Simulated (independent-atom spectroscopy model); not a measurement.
## X-ray reflectivity of CdTe / MgO

Simulated: specular X-ray reflectivity by Parratt recursion with Névot-Croce roughness and Henke factors; no beam divergence or background; θ is the grazing angle of incidence, not 2θ. Photon energy 6930.3 eV; layers from the top.

| layer | density (g/cm³) | thickness (nm) | roughness of its top (nm) |
| --- | --- | --- | --- |
| CdTe | 5.19 | 28.7 | 0.9 |
| MgO | 3.58 | substrate | 0.95 |

(θ (°), log₁₀ R): (0.090, -0.04), (0.130, -0.05), (0.170, -0.07), (0.210, -0.10), (0.250, -0.13), (0.290, -0.19), (0.330, -0.32), (0.370, -0.67), (0.410, -1.11), (0.450, -1.27), (0.490, -1.65), (0.530, -1.86), (0.570, -1.89), (0.610, -2.13), (0.650, -2.45), (0.690, -2.47), (0.730, -2.50), (0.770, -2.75), (0.810, -3.02), (0.850, -3.00), (0.890, -3.01), (0.930, -3.24), (0.970, -3.52), (1.010, -3.51), (1.050, -3.49), (1.090, -3.67), (1.130, -3.96), (1.170, -4.01), (1.210, -3.95), (1.250, -4.08), (1.290, -4.37), (1.330, -4.50), (1.370, -4.43), (1.410, -4.49), (1.450, -4.75), (1.490, -4.97), (1.530, -4.93), (1.570, -4.93), (1.610, -5.13), (1.650, -5.41), (1.690, -5.45), (1.730, -5.41), (1.770, -5.53), (1.810, -5.81), (1.850, -5.97), (1.890, -5.92), (1.930, -5.97), (1.970, -6.21), (2.010, -6.46), (2.050, -6.46), (2.090, -6.46), (2.130, -6.63), (2.170, -6.91), (2.210, -7.02), (2.250, -6.99), (2.290, -7.09), (2.330, -7.35), (2.370, -7.56), (2.410, -7.56), (2.450, -7.61)

The reflectivity stays below one half from 0.33° on. Away from its ends the grid shows 8 minima deeper than 0.02 in log₁₀ R, and log₁₀ R is -7.6 at 2.45°.
